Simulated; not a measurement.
An input for a plane-wave PAW code:

```yaml
crystal:
  lattice:
    - [3.9352196194, 0.0, 0.0]
    - [0.0, 3.9352196194, 0.0]
    - [0.0, 0.0, 3.9352196194]
  atoms:
    - { symbol: Ac, position: [0.0, 0.0, 0.0] }
    - { symbol: Se, position: [0.5, 0.5, 0.5] }
basis:
  ecutwfc: 600
  ecutrho_ratio: 5
kpoints:
  mp_grid: { grid: [10, 10, 10] }
hamiltonian:
  xc: r2scan
scf:
  occupations: { method: gaussian, width: 0.05 }
output:
  forces: true
  stress: true
  eigenvalues: true
```

Launched as:
```sh
dft run input.yaml --threads 2 --pin off --max-ram 3072MiB --backend cpu --events-out ev --progress --plain --runs-dir out
```

The structure was built from a prototype; whether the compound forms in it isn't claimed.

The output:

```
Pseudopotentials: kind: paw
Pseudopotential: Ac, paw, valence charge 21, recommended cutoff 590 eV (normal), Ac.paw
Pseudopotential: Se, paw, valence charge 16, recommended cutoff 500 eV (meta_gga), Se.paw
Crystal: 2 atoms, lattice volume = 60.941 Å³
Basis set: ecut = 600 eV, 2007 PW (Γ), exchange–correlation on 144×144×144 points (64 copies of the dense FFT grid, shifted against one another)
Bands: 23, of which v1, the nominal top of the filled ones, is band 19 counted from 1 (18 counted from 0)
Symmetry: 48 space group operations
Space group: Pm-3m (ITA 221), of the structure as read, at distance tolerance 3.9e-5 Å
k-points: 56 of 1000
Initial density: superposition of atomic densities (chi_scale 0.1, normalization cell, long waves kept (reshape's long-wave potential 0.00 eV rms))
Initial wavefunctions: pseudopotential atomic-orbital guess
Functional: x = r2scan, c = r2scan; τ floored in thin density (d = 2e-4 eV/Å³)
```

SCF trace (energy estimate counted from the last row):
| iteration | ΔE (eV) | density residual (eV) |
| --- | --- | --- |
| 1 | -2.000 | 6.55e0 |
| 2 | -0.215 | 5.39e-1 |
| 3 | -0.014 | 7.23e-2 |
| 4 | 2.3e-03 | 9.02e-3 |
| 5 | 3.6e-04 | 7.56e-4 |
| 6 | 3.0e-06 | 2.35e-5 |
| 7 | 1.0e-06 | 2.03e-6 |
| 8 | 0.000 | 1.96e-7 |
| 9 | 0.000 | 4.95e-9 |

```
SCF 1 converged in 9 iterations: F = -21524.562845 eV  dr2 = 4.95e-9
SCF converged after 9 iterations
Free energy (F): -21524.562845 eV
E sigma→0 (E₀):  -21524.561954 eV
Entropy (-TS):   -0.001782 eV (-0.891 meV/atom)
Fermi energy:    13.977199 eV
--- Forces (eV/Å), atoms counted from 1 ---
  atom   1  Ac     0.00000000     0.00000000     0.00000000
  atom   2  Se     0.00000000     0.00000000     0.00000000
--- Stress (GPa, compression-positive) ---
       -3.785243       0.000000       0.000000
        0.000000      -3.785243       0.000000
        0.000000       0.000000      -3.785243
  P = ⅓ Tr σ = -3.7852 GPa (-37.852 kbar)
```

In short (r²SCAN): pressure -3.8 GPa, gap on the mesh zero (metallic).

Cost: 8.7 s on 2 threads of Arm Neoverse V1 (shared host), peak memory 0.7 GiB.

Spin–orbit coupling, which matters for such heavy elements, is left out. The cell is a metal with an odd number of electrons, and spin polarisation wasn't tried.
